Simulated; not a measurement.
A generated cell, not matched to a known phase here, of Ti$_{4}$Te$_{5}$O$_{3}$: Pm (No. 6), mP12; a = 5.955 Å, b = 3.367 Å, c = 11.723 Å, α = 90.00°, β = 101.05°, γ = 90.00°. Computed with PBEsol (plane waves to 420 eV, PAW, scalar-relativistic). Element references, the lowest calculated here: Te (P3₁21), Ti (P6₃/mmc), O (C2/m, ferromagnetic, forced by one molecule a cell; α-O2 is antiferromagnetic); gases are represented by their molecular solids.

Problem. What is the computed formation energy of this Pm form of Ti4Te5O3 from the elements (PBEsol)?

Solution. -1.42 eV/atom.

A lower structure of this composition may exist.

Static energies, no anion corrections, no zero-point energy. Values are rounded to 0.01 eV/atom. Not shown to be the ambient phase of their composition (a lower form may be missing, and a cell relaxed within its start's symmetry can be a saddle point): Ti4Te5O3 (Pm). Spin-orbit coupling is missing from these energies, which matters for elements this heavy. The compounds carry no spin polarisation. No Hubbard U is applied.
